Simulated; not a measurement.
RaIn3 in the AuCu3-type structure

Level of theory: DFT, PBEsol, scalar-relativistic, no spin polarisation; plane waves to 600 eV with PAW datasets, 6×6×6 k-mesh, Gaussian smearing of 0.05 eV. The datasets are the program's generated set soft_2.

```cif
data_structure
_symmetry_space_group_name_H-M 'Pm-3m'
_symmetry_Int_Tables_number 221
_cell_length_a 5.0340
_cell_length_b 5.0340
_cell_length_c 5.0340
_cell_angle_alpha 90.000
_cell_angle_beta 90.000
_cell_angle_gamma 90.000
_cell_volume 127.57
loop_
_atom_site_label
_atom_site_type_symbol
_atom_site_symmetry_multiplicity
_atom_site_Wyckoff_symbol
_atom_site_fract_x
_atom_site_fract_y
_atom_site_fract_z
_atom_site_occupancy
Ra1 Ra 1 a 0.00000 0.00000 0.00000 1
In1 In 3 c 0.00000 0.50000 0.50000 1
```

The cell came from substitution into a structure type; no database entry of this phase was matched, which doesn't show that none exists.

The cell above was scaled in volume, its shape and atoms being fixed by the lattice's symmetry. Energies are counted from the cell above.

| V (Å³/atom) | ΔE (meV/atom) | P from the stress (GPa) |
| --- | --- | --- |
| 30.616 | 5.67 | 1.50 |
| 31.254 | 1.34 | 0.70 |
| 31.891 | 0.00 | 0.00 |
| 32.529 | 1.31 | -0.62 |
| 33.167 | 4.93 | -1.17 |

Question: Do the energies and the pressures agree? Compare −ΔE/ΔV between neighbouring points (1 meV/Å³ = 0.1602 GPa) with the mean of their pressures.

Answer: 
| interval (Å³/atom) | −ΔE/ΔV (GPa) | mean P (GPa) |
| --- | --- | --- |
| 30.62 to 31.25 | 1.1 | 1.1 |
| 31.25 to 31.89 | 0.3 | 0.4 |
| 31.89 to 32.53 | -0.3 | -0.3 |
| 32.53 to 33.17 | -0.9 | -0.9 |
They differ by 0.02 GPa at most.

Question: What do the two routes give for V0, B0 and B0′?

Answer: A third-order Birch–Murnaghan fit of the energies: V0 = 31.88 Å³/atom, B0 = 33 GPa, B0′ = 5.4. A polynomial of P in ln V, with B = −dP/d ln V at P = 0: V0 = 31.89 Å³/atom, B0 = 33 GPa, B0′ = 5.3.

B0·V0 = 33.2 GPa × 31.88 Å³ = 6.60 eV/atom sets the scale: near the minimum ΔE ≈ ½ B0 V0 x², with x = V/V0 − 1, and a pressure of 0.3 GPa squeezes the volume by about 1 %. At the ends of the curve: x = −4.0 % predicts 5.2 meV/atom and the run gives 5.7; x = +4.0 % predicts 5.4 meV/atom and the run gives 4.9. The lopsidedness is anharmonic: atoms resist being pushed together more than being pulled apart.

Scalar-relativistic only: spin–orbit splittings of the heavy atoms' levels are missing. The run is a metal.

Time and hardware: 5 of the runs behind this (PBEsol single point; inputs of 4 atoms) took 8.7 to 31 s of wall time each (median 11 s), on 4 threads (processor not recorded). Launch command: `dft run input.yaml --threads 4 --pin off --max-ram 4096MiB --backend cpu --events-out ev --progress --plain --runs-dir out`. The program was a development build.
